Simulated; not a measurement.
Input and command of a plane-wave DFT calculation:

```yaml
crystal:
  lattice:
    - [4.5846984207, 0.0, 0.0]
    - [0.0, 4.5717642799, 0.0]
    - [0.0, 0.0, 3.0199103409]
  atoms:
    - { symbol: Rh, position: [0.7439186832, 0.647025583, 0.0] }
    - { symbol: Rh, position: [0.2439186832, 0.852974417, 0.5] }
    - { symbol: Rh, position: [0.2560813168, 0.352974417, 0.0] }
    - { symbol: Rh, position: [0.7560813168, 0.147025583, 0.5] }
    - { symbol: C, position: [0.0, 0.0, 0.0] }
    - { symbol: C, position: [0.5, 0.5, 0.5] }
basis:
  ecutwfc: 420
kpoints:
  mp_grid: { grid: [4, 4, 6] }
hamiltonian:
  xc: pbesol
scf:
  occupations: { method: gaussian, width: 0.1 }
output:
  forces: true
  stress: true
  eigenvalues: true
```

```bash
dft run input.yaml --threads 1 --pin off --max-ram 2560MiB --backend cpu --events-out ev --progress --plain --runs-dir out
```

Processor: Arm Neoverse V1, 1 thread, on a host shared with other jobs.

**Question.** How long does it run, and how much memory does it take?

**Answer.** About 5.1 s on 1 thread of Arm Neoverse V1, on a shared host, peak memory 0.36 GiB. It solves 46 bands at 36 k points (the mesh reduced by symmetry) with about 1227 plane waves, in 6 SCF iterations.
